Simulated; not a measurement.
Task: Write an input for a single-point calculation of RaMn3 with LDA (scalar-relativistic), a cutoff of 600 eV (density cutoff 5 times that), a Γ-centred 6×6×6 mesh and Gaussian smearing of 0.05 eV, with collinear spin, starting moments 0.00, 3.50, 3.50, 3.50 μB on the atoms in order. Forces, stress and eigenvalues are wanted, and also Löwdin populations. The structure:
```
CELL_PARAMETERS angstrom
-2.2578730688 2.2578730688 5.0292852677
2.2578730688 -2.2578730688 5.0292852677
2.2578730688 2.2578730688 -5.0292852677
ATOMIC_POSITIONS crystal
Ra 0.0000000000 0.0000000000 0.0000000000
Mn 0.5000000000 0.5000000000 0.0000000000
Mn 0.7500000000 0.2500000000 0.5000000000
Mn 0.2500000000 0.7500000000 0.5000000000
```

Result: 
```yaml
crystal:
  lattice:
    - [-2.2578730688, 2.2578730688, 5.0292852677]
    - [2.2578730688, -2.2578730688, 5.0292852677]
    - [2.2578730688, 2.2578730688, -5.0292852677]
  atoms:
    - { symbol: Ra, position: [0.0, 0.0, 0.0] }
    - { symbol: Mn, position: [0.5, 0.5, 0.0], spin: 3.5 }
    - { symbol: Mn, position: [0.75, 0.25, 0.5], spin: 3.5 }
    - { symbol: Mn, position: [0.25, 0.75, 0.5], spin: 3.5 }
basis:
  ecutwfc: 600
  ecutrho_ratio: 5
kpoints:
  mp_grid: { grid: [6, 6, 6] }
hamiltonian:
  xc: lda
scf:
  occupations: { method: gaussian, width: 0.05 }
output:
  forces: true
  stress: true
  eigenvalues: true
  populations: true
magnetization:
  spin_polarized: true
```

Run as written, it has 65 valence electrons, 3437 plane waves at Γ, 16 symmetry operations and 30 irreducible k-points; it took 14 SCF iterations in all. 

The structure was built from a prototype; whether the compound forms in it isn't claimed.

Timing: the LDA single point behind this (4 atoms in its input) needed 25 s on 4 threads (processor not recorded). The program was a development build.
